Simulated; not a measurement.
Input:

SiS2:
```
CELL_PARAMETERS angstrom
     -2.90026     4.95257     2.77295
      2.90026    -4.95257     2.77295
      2.90026     4.95257    -2.77295
ATOMIC_POSITIONS crystal
  Si 0.75000 0.75000 0.00000
  Si 0.25000 0.25000 0.00000
  S  0.88532 0.80029 0.68561
  S  0.11468 0.19971 0.31439
  S  0.61468 0.30029 0.91497
  S  0.38532 0.69971 0.08503
```

This is the r²SCAN-relaxed structure. Tensor components refer to the Cartesian frame of this cell.

Q: All from DFT-r²SCAN with PAW potentials, unless another level is named. Predict the formation energy from the elements (no fitted shifts).

A: -0.76 eV/atom.

Q: And the smallest direct gap on the standard path?

A: 3.61 eV.

Q: Give the band gap.

A: 3.30 eV (indirect).

Q: What about the valence-band maximum?

A: off the standard path, at k = (0.271, -0.271, -0.281).

Space group Ibam. Symmetry was held in the r²SCAN relaxation. A crystal of weakly bound chains computed without a dispersion correction: the cell and the soft elastic constants depend strongly on that. The references are the lowest solids computed at this level, not always the standard phases.

Potentials: the earlier of the program's two PAW sets.
